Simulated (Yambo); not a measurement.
Yambo run on BP (wurtzite, space group P6_3mc, No. 186). The wavefunctions are PBE (Quantum ESPRESSO, PseudoDojo norm-conserving, 76 Ry, scalar-relativistic) ones on a 6×6×4 mesh (8 occupied bands); a = 3.188 Å, b = 3.188 Å, c = 5.290 Å, α = 90.00°, β = 90.00°, γ = 120.00°.

Yambo input:

```
rim_cut
gw0
dyson
el_el_corr
HF_and_locXC
ppa
em1d
RandQpts= 1000000
RandGvec= 1 Ry
EXXRLvcs= 76 Ry
VXCRLvcs= 304 Ry
Chimod= "HARTREE"
% BndsRnXp
 1 | 84 |
%
NGsBlkXp= 8 Ry
% LongDrXp
 1.0 | 1.0 | 1.0 |
%
PPAPntXp= 27.2114 eV
% GbndRnge
 1 | 84 |
%
GTermKind= "none"
DysSolver= "n"
ExtendOut
% QPkrange
 1 | 1 | 8 | 9 |
 19 | 19 | 9 | 9 |
%
```

k points by index: 1 = Γ, 19 = K.

The o-*.qp file then holds:

```
#    K-point    Band    Eo [eV]    E [eV]    E-Eo [eV]    Vxc [eV]    Vnlxc [eV]    Sc|Eo [eV]    Sc|E [eV]    dSc/dw|Eo [eV]    Re(Z)    Im(Z)
#
    1    8    0.000000    -0.315104    -0.315104    -13.44416    -15.01805    1.178748    1.258795    -6.911362    0.797454    -0.001183
    1    9    2.750358    3.205896    0.455538    -11.83272    -7.158878    -4.104357    -4.218303    -6.805037    0.799947    -0.001237
    19    9    1.038641    1.293032    0.254391    -10.11763    -6.005174    -3.800705    -3.858065    -6.133498    0.816057    -0.001130
```
(The two width columns are left out.) Convergence of these settings isn't established.

Geometry of the Materials Project entry, not relaxed at this level.

This is not the ordinary phase of the substance; no match was found in the copy of COD used, and its stability was not checked.
